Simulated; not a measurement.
CsSnBr₃ (cubic perovskite). The slice is one period of a {100} plane (indices of the conventional cell) through atoms, with edges u (5.76 Å) and v (5.76 Å, at 90° to u); positions are given as fractions (u, v). Atoms: Cs at (0.50, 0.50); Br at (0.00, 0.00).

Level of theory: PBEsol (plane waves to 420 eV, PAW, scalar-relativistic). k mesh 6×6×6. These are valence fields of a PAW run, semicore shells included where kept as valence: close to a nucleus they are smooth pseudo fields. CsSnBr3 was placed on the cubic-perovskite prototype, the structure it takes near room temperature and above. CsSnBr3 was relaxed with its symmetry unable to fall.

```
|58962100000000012698|
|99741000000000001479|
|66421000000000001246|
|22110000000000000112|
|11000000000000000001|
|00000000000000000000|
|00000000000000000000|
|00000000000000000000|
|00000000000000000000|
|00000000000000000000|
|00000000000000000000|
|00000000000000000000|
|00000000000000000000|
|00000000000000000000|
|11000000000000000001|
|22110000000000000112|
|66421000000000001246|
|99741000000000001479|
|58962100000000012698|
|05962100000000012695|
```
Scale: ten equal steps from 0.000 (start of '0') to 0.035 (end of '9'), in the order '0123456789'. Values: density of the highest valence band (whole band, smooth part) in e/Å³. The map has 20 points along u (one character each, u = 0 at the left) and 20 along v (v = 0 in the bottom row). 

Question: Around which element is the density of the highest valence band (whole band, smooth part) largest on this plane?

Answer: Br. Mean over a disc round each atom, of radius 0.45 times the shortest bond: Br 0.019, Cs 0.000 e/Å³.
